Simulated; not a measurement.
The relaxed structure here is a generated cell of VPt2: the first start was made by a random draw of sites in a space group, and the end was not matched to a known phase here, so it may be hypothetical.

One stationary structure of VPt$_{2}$. Calculation: PBEsol (plane waves to 420 eV, PAW, scalar-relativistic).

```xyz
6
Lattice="7.9297 0.0000 0.0000 -3.9649 6.8673 0.0000 0.0000 0.0000 2.5282" Properties=species:S:1:pos:R:3 pbc="T T T"
Pt     0.0000     0.0000     1.2641
Pt     3.9649     0.0000     1.2641
Pt    -1.9824     3.4337     1.2641
Pt     1.9824     3.4337     1.2641
V      0.0000     4.5782     1.2641
V      3.9649     2.2891     1.2641
```

Question: Find the space group and the Wyckoff positions (tolerance 0.01 Å).

Answer: Space group P6/mmm (No. 191); a = b = 7.9297 Å, c = 2.5282 Å, α = β = 90.00°, γ = 120.00°

```tsv
atom	site	symmetry	x	y	z
Pt	1b	6/mmm	0.0000	0.0000	0.5000
Pt	3g	mmm	0.5000	0.5000	0.5000
V	2d	-6m2	0.3333	0.6667	0.5000
```

Question: Give the shortest distances between elements (the closest pairs, up to four, under 3.6 Å).

Answer: Pt–V 2.29 Å; Pt–Pt 2.53 Å; V–V 2.53 Å.

- Volume per atom = 22.95 Å³
- Density = 10.64 g/cm³
- Band gap = zero (metallic)
- Density of states at the Fermi level = about 1.2 states/eV/atom (0.05 eV Fermi–Dirac broadening, 7×7×18 k-mesh)
- Magnetic moment = zero (the starting moments vanished)

No spin polarisation in the result: the starting moments vanished.

The run could not lose the symmetry of its start, so the end can be a saddle point.

All atoms sit on sites fixed by symmetry, so only the cell could relax.
